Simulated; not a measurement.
Input:

Input:
```yaml
crystal:
  lattice:
    - [3.6616656639, 0.0, 0.0]
    - [-1.830832832, 3.1710954851, 0.0]
    - [0.0, 0.0, 11.781433]
  atoms:
    - { symbol: Nd, position: [0.0, 0.0, 0.0], spin: 3.0 }
    - { symbol: Nd, position: [0.0, 0.0, 0.5], spin: 3.0 }
    - { symbol: Nd, position: [0.3333333333, 0.6666666667, 0.25], spin: 3.0 }
    - { symbol: Nd, position: [0.6666666667, 0.3333333333, 0.75], spin: 3.0 }
kpoints:
  mp_grid: { grid: [10, 10, 3] }
basis: { xc_grid: 2 }
hamiltonian:
  xc: pbesol
  pseudopotentials: { kind: paw }
magnetization: { spin_polarized: true }
scf:
  occupations: { method: gaussian, width: 0.1 }
relax:
  f_tol: 0.02
  max_steps: 150
  cell: {}
output: { eigenvalues: true, populations: true }
```

Output (shortened):

```
WARN where an SCF of this run starts from atoms to list the orders of its open shells, Nd (sites 0, 1, 2, 3, from 0) starts with 3.13 μB on its 4f shell, in …
Nd: projections on atomic orbitals take those of the free atom [Kr 4d10] 4f4 5s2 5p6 5d0 6s2, of charge +0.00 (hamiltonian.pseudopotentials.projection_atoms) …
Pseudopotential: Nd, paw, valence charge 14
Functional definition: PBEsol
Crystal: 4 atoms, lattice volume = 136.800 Å³
Basis set: ecut = 420 eV, 2667 PW (Γ), exchange–correlation on 50×50×160 points (8 copies of the dense FFT grid, shifted against one another)
Bands: 59, of which v1, the nominal top of the filled ones, is band 28 counted from 1 (27 counted from 0)
Symmetry: 24 space group operations
Space group: P63/mmc (ITA 194), of the structure as read, at distance tolerance 5.2e-5 Å
k-points: 28 of 300
Starting moments: Σ|m| = 12 μB on 4 of 4 sites
Mixer restart at iter 1: flushing history
spin=Collinear: Kerker preconditioning applied to the charge; magnetization (m = ρ↑ − ρ↓) channel mixes plain (no charge-response kernel on spin).
Mixer restart at iter 2: flushing history
Mixer restart at iter 3: flushing history
Mixer restart at iter 13: flushing history
Mixer restart at iter 16: flushing history
SCF 1 converged in 26 iterations: F = -28941.726427 eV  dr2 = 2.82e-9
relax step   1: F+E_penalty+E_count = -28941.72642742 eV  Δ(F+E_penalty+E_count) = +0.000e0 eV  max|allowed force component| = 4.626e-18 eV/Å  Δτ_max = 0.0000 Å  P = -2.667 GPa  Ω = 136.800 Å³  (26 SCF iters, dr2 threshold 1.00e-7 eV, accepted)
Crystal: 4 atoms, lattice volume = 126.932 Å³
Basis set: ecut = 420 eV, 2433 PW (Γ), exchange–correlation on 50×50×160 points (8 copies of the dense FFT grid, shifted against one another)
Starting moments: Σ|m| = 12 μB on 4 of 4 sites; this step starts from the density that it was given
spin=Collinear: Kerker preconditioning applied to the charge; magnetization (m = ρ↑ − ρ↓) channel mixes plain (no charge-response kernel on spin).
SCF 2 converged in 11 iterations: F = -28941.873571 eV  dr2 = 3.56e-7
relax step   2: F+E_penalty+E_count = -28941.87357135 eV  Δ(F+E_penalty+E_count) = -1.471e-1 eV  max|allowed force component| = 1.735e-17 eV/Å  Δτ_max = 0.0000 Å  P = -1.945 GPa  Ω = 126.932 Å³  energy of the carried Pulay correction = +3.071e-3 eV  (11 SCF …
Crystal: 4 atoms, lattice volume = 109.820 Å³
Basis set: ecut = 420 eV, 2137 PW (Γ), exchange–correlation on 50×50×160 points (8 copies of the dense FFT grid, shifted against one another)
spin=Collinear: Kerker preconditioning applied to the charge; magnetization (m = ρ↑ − ρ↓) channel mixes plain (no charge-response kernel on spin).
SCF 3 converged in 14 iterations: F = -28941.999601 eV  dr2 = 9.36e-9
relax step   3: F+E_penalty+E_count = -28941.99960095 eV  Δ(F+E_penalty+E_count) = -1.260e-1 eV  max|allowed force component| = 3.469e-18 eV/Å  Δτ_max = 0.0000 Å  P = -0.139 GPa  Ω = 109.820 Å³  energy of the carried Pulay correction = +8.979e-3 eV  (14 SCF …
Crystal: 4 atoms, lattice volume = 108.674 Å³
spin=Collinear: Kerker preconditioning applied to the charge; magnetization (m = ρ↑ − ρ↓) channel mixes plain (no charge-response kernel on spin).
SCF 4 converged in 10 iterations: F = -28942.000711 eV  dr2 = 5.74e-8
relax step   4: F+E_penalty+E_count = -28942.00071115 eV  Δ(F+E_penalty+E_count) = -1.110e-3 eV  max|allowed force component| = 2.082e-17 eV/Å  Δτ_max = 0.0000 Å  P = +0.018 GPa  Ω = 108.674 Å³  energy of the carried Pulay correction = +9.402e-3 eV  (10 SCF …
Crystal: 4 atoms, lattice volume = 108.771 Å³
spin=Collinear: Kerker preconditioning applied to the charge; magnetization (m = ρ↑ − ρ↓) channel mixes plain (no charge-response kernel on spin).
SCF 5 converged in 11 iterations: F = -28942.000699 eV  dr2 = 6.85e-10
relax step   5: F+E_penalty+E_count = -28942.00069928 eV  Δ(F+E_penalty+E_count) = +1.187e-5 eV  max|allowed force component| = 6.129e-17 eV/Å  Δτ_max = 0.0000 Å  P = +0.002 GPa  Ω = 108.771 Å³  energy of the carried Pulay correction = +9.365e-3 eV  (11 SCF …
Crystal: 4 atoms, lattice volume = 108.771 Å³
Basis set: ecut = 420 eV, 2137 PW (Γ), exchange–correlation on 48×48×150 points (8 copies of the dense FFT grid, shifted against one another)
spin=Collinear: Kerker preconditioning applied to the charge; magnetization (m = ρ↑ − ρ↓) channel mixes plain (no charge-response kernel on spin).
SCF 6 converged in 12 iterations: F = -28941.994769 eV  dr2 = 2.50e-11
relax step   6: F+E_penalty+E_count = -28941.99476862 eV  Δ(F+E_penalty+E_count) = +5.931e-3 eV  max|allowed force component| = 7.980e-17 eV/Å  Δτ_max = 0.0000 Å  P = -0.042 GPa  Ω = 108.771 Å³  stress off target by 4.31e-2 GPa  SCF on the basis re-selected …
the relaxation's final electronic state is not compared with the one that a single-point calculation of its input finds at the relaxed geometry …
SCF converged after 12 iterations
Magnetization: 15.2232 μB (35.6116 up, 20.3884 down)
Absolute magnetization: 15.2232 μB (∫|ρ↑−ρ↓|, with the PAW one-centre terms)
Spin contamination: 0.0472 ħ² per cell (⟨S²⟩ above its minimum at these occupations)
Per-site moments (μB) at R_I (Å): [(3.5443808977109676, 1.3842938576358934), (3.544380897710969, 1.3842938576358932), (3.5266976490852455, 1.3842938576358934), (3.526697649085246, 1.3842938576358932)]
Free energy (F): -28941.994769 eV
Harris-Foulkes:  -28941.994769 eV  (|F-HF|=1.46e-11)
Internal energy: -28941.893434 eV  (E = F + TS)
E sigma→0 (E₀):  -28941.944101 eV
Entropy (-TS):   -0.101335 eV (-25.334 meV/atom)
Fermi energy:    15.287770 eV
--- Per-component energies (eV) ---
  E_band       = 126.637197
  E_kinetic    = 1454.306627
  E_local      = -2449.135731  (includes V_loc(G=0)·N_el)
  E_nonlocal   = 207.293768
  E_hartree    = 1002.143669
  E_xc         = -894.832127
  E_vxc        = -972.406229  (∫ρ·V_xc dr)
  E_paw        = -22841.908124  (= ΣΔE_a)
  E_vpaw       = -117.708612  (= ΣTr[D̂ρ^β])
  E_aug_tail   =  0.000000  (compensation charges beyond the density's cutoff)
  E_ewald      = -5421.234244
  E_core_change = 1.472728  (= ΣΔE_core)
  E_smearing   = -0.101335  (= −TS)
  E_closure    = 0.000000  (closes the sum)
  Σ components = -28941.994769   (vs F -28941.994769, Δ=0.00e0)
--- Forces (eV/Å), atoms counted from 1 ---
  atom   1  Nd     0.00000000     0.00000000     0.00000000
  atom   2  Nd     0.00000000     0.00000000     0.00000000
  atom   3  Nd     0.00000000     0.00000000     0.00000000
  atom   4  Nd     0.00000000     0.00000000     0.00000000
  max |Σ_I F_I| component: 1.39e-17 eV/Å
--- Stress (GPa, compression-positive) ---
       -0.043134       0.000000       0.000000
        0.000000      -0.043134       0.000000
        0.000000       0.000000      -0.038308
  P = ⅓ Tr σ = -0.0415 GPa (-0.415 kbar)
--- Band table (eV; the first three rows and the last of 56) ---
  k-point 0 ↑: bands = ["-22.0412", "-21.8703", "-21.8568", "-21.6770", "-4.3219", "-3.2873", "-3.2620", "-2.4068", "-2.4068", "-2.2627", "-2.2627", "-2.2513", "-2.2513", "-2.1017", "-2.1017", "-2.0381", "11.4561", "12.9626", "13.0722", "13.0723", "14.9344", …
  k-point 1 ↑: bands = ["-22.0179", "-21.9536", "-21.7712", "-21.7025", "-4.1894", "-3.8161", "-2.6873", "-2.3871", "-2.3871", "-2.3327", "-2.3327", "-2.2193", "-2.1799", "-2.1799", "-2.1228", "-2.1228", "11.7458", "12.4556", "13.0277", "13.1570", "14.9732", …
  k-point 2 ↑: bands = ["-22.0141", "-21.8502", "-21.8367", "-21.6647", "-4.2574", "-3.3117", "-3.2878", "-2.5784", "-2.4617", "-2.3798", "-2.3798", "-2.3010", "-2.2893", "-2.2745", "-2.1218", "-2.0667", "11.8118", "13.2713", "13.3936", "13.3940", "14.7770", …
  k-point 27 ↓: bands = ["-20.0591", "-20.0502", "-20.0211", "-20.0126", "-2.6758", "-2.6163", "-2.6139", "-2.4330", "-2.2329", "-2.1779", "-1.9903", "-1.8979", "-1.5533", "-1.3507", "-1.2738", "-1.2079", "14.4073", "14.4135", "15.2370", "15.6393", "15.7011", …
--- Relaxed structure (5 steps of the walk, 5 accepted, 1 SCFs on fresh bases) ---
  F+E_penalty+E_count = -28941.99476862 eV   max|allowed force component| = 7.980e-17 eV/Å   (the final SCF, on the basis selected at the relaxed cell)
  cell:  # Å, volume = 108.7707 Å³
    - [3.3952391550366126, 2.6767029796036648e-11, 0.0]
    - [-1.6976195775414875, 2.940363360171935, 0.0]
    - [0.0, 0.0, 10.895336879403898]
  atoms:
    - { symbol: Nd, position: [0.0, 0.0, 0.0] }
    - { symbol: Nd, position: [0.0, 0.0, 0.5] }
    - { symbol: Nd, position: [0.33333333333333326, 0.6666666666666666, 0.25] }
    - { symbol: Nd, position: [0.6666666666666666, 0.33333333333333326, 0.7499999999999999] }
--- Löwdin populations: 4 sites ---
  site symbol       q [e]    m [muB]
     0     Nd     13.9848     3.8208
     1     Nd     13.9848     3.8208
     2     Nd     13.9916     3.7770
     3     Nd     13.9916     3.7770
  spilling = 0.000841 (of n_electrons = 56.000000)
```

Cost: roughly 9 core-minutes on shared cores.

Space group P6_3/mmc (dhcp (α-La type)). Symmetry was held in the PBEsol relaxation. The runs shown start from the moments given; the last run of the workflow is ferromagnetic, chosen from 3 collinear starts compared on coarse meshes (ties went to the first, and starts can fall back to one state), not a proven ground state. Caveat: open 4f shells can settle in a state that is not the lowest. No Hubbard U is applied, and the 4f electrons are in the valence: the relaxed cell (108.8 Å³) is far smaller than that of real Nd, a miss of this level of theory. Scalar-relativistic: spin–orbit coupling is off unless named, which matters more the heavier the elements.

Potentials: the later of the program's two PAW sets.

The program is a plane-wave DFT code.
